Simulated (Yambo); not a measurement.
Excitons in BN monolayer

```xyz
2
Lattice="2.5051 0.0000 0.0000 -1.2525 2.1695 0.0000 0.0000 0.0000 13.0000" Properties=species:S:1:pos:R:3 pbc="T T T"
B      0.0000     0.0000     0.0000
N      0.0000     1.4463     0.0000
```

The layer was cut from Materials Project entry mp-685145 and relaxed with PBEsol in a cell 13.0 Å high, with the Coulomb interaction truncated along z.

BSE in Yambo on norm-conserving PBEsol (Quantum ESPRESSO, 84 Ry, no spin-orbit coupling) bands: 30×30×1 mesh, 3 valence and 3 conduction bands, static screening with 17 bands and a 4 Ry block, scissor 2.67 eV, Tamm-Dancoff, stochastic integration of W near q = 0; field along x.

```
state  energy (eV)  states within 2 meV  relative strength   class  main transitions
-----  -----------  -------------------  -----------------  ------  ----------------
1             5.27                    2               1.00  strong   VB → CB (100 %)
2             6.14                    2               0.24  strong   VB → CB (100 %)
3             6.22                    1             < 0.01    dark   VB → CB (100 %)
4             6.28                    1             < 0.01    dark   VB → CB (100 %)
5             6.40                    2               0.04  strong   VB → CB (100 %)
6             6.56                    1             < 0.01    dark   VB → CB (100 %)
```

These are vertical excitations (zero momentum); the indirect quasiparticle gap, about 6.70 eV, is smaller than the direct one (7.32 eV on the GW mesh). The direct quasiparticle gap on this mesh is 7.32 eV; counted from there, state 1 is bound by 2.05 eV. Convergence with the mesh was not shown.

Spin singlets only. Strengths are relative to the strongest of the lowest states of this run; strong means a line over 3 % of the spectrum's maximum, dark under 0.03 %. Absolute energies carry the error of the G0W0 scissor, whose convergence isn't established.
